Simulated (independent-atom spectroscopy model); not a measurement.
## HPbBrO: microprobe k-ratios

Material: HPbBrO, density 6.673 g/cm³ (from a cell in the Crystallography Open Database). Simulated microprobe data: single-scattering Monte Carlo (8000 tracks, Dirac elastic cross sections, Joy-Luo stopping), k-ratios against notional pure-element standards, absorption on the way out, no fluorescence or Coster-Kronig feeding. H to Be give no line. Absorption of lines under 1 keV comes from tables that are poor there, so their k-ratios are uncertain by tens of per cent; lines near an edge of the matrix are ill-defined too.

Beam 15 keV at normal incidence, take-off angle 40°.

| line | mass share (%) | k-ratio | k / mass fraction | escaping fraction | mean depth (nm) |
| --- | --- | --- | --- | --- | --- |
| Pb Mα | 68.1 | 0.578 | 0.85 | 0.73 | 260 |
| Br Lα | 26.3 | 0.227 | 0.86 | 0.60 | 280 |
| O Kα | 5.3 | 0.0192 | 0.36 | 0.17 | 300 |

Run: 0.66 s of CPU time on 1 thread of Intel(R) Xeon(R) Processor @ 2.60GHz (shared host), peak memory 0.87 GiB. The time includes the standards where they had not yet been cached.
